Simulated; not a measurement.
**CoPdO₂: computed property card**

CoPdO2:
```xyz
4
Lattice="1.4310 0.8262 5.9464 -1.4310 0.8262 5.9464 0.0000 -1.6524 5.9464" Properties=species:S:1:pos:R:3 pbc="T T T"
Co     0.0000     0.0000     8.9196
Pd     0.0000     0.0000     0.0000
O      0.0000     0.0000    15.8266
O      0.0000     0.0000     2.0126
```

Space group R-3m (No. 166); conventional cell a = b = 2.862 Å, c = 17.839 Å, α = β = 90.00°, γ = 120.00°.

Method: the unnamed program at the PBE level (PAW). Structure relaxed to zero pressure with the same functional. Other levels are named where they apply.

### Cell and energy

Volume per atom: 10.55 Å³
Density: 7.77 g/cm³
Formation energy from the elements (no fitted shifts): -0.83 eV/atom

### Electronic structure

* **Electronic character**: metallic (no gap)
* **Density of states at the Fermi level**: 0.18 states/eV per atom (mean over ±0.08 eV)
* **Gap with spin–orbit coupling**: none (metallic)

### Magnetism

- Magnetic order = non-magnetic (starting moments vanished)

### Mechanics

- Bulk modulus (Birch–Murnaghan fit) = 196 GPa
- Pressure derivative B′ = 4.7

The PBE relaxation kept the symmetry of its start. The workflow began spin-polarised and lost its moments. No Hubbard U is applied. The compound may be a true metal, but semilocal functionals without U, or a wrong spin order, can also close a gap. The references are the lowest solids computed at this level, not always the standard phases (solids in place of the gases). Spin–orbit coupling is left out wherever it is not named.

Potentials: the earlier of the program's two PAW sets.
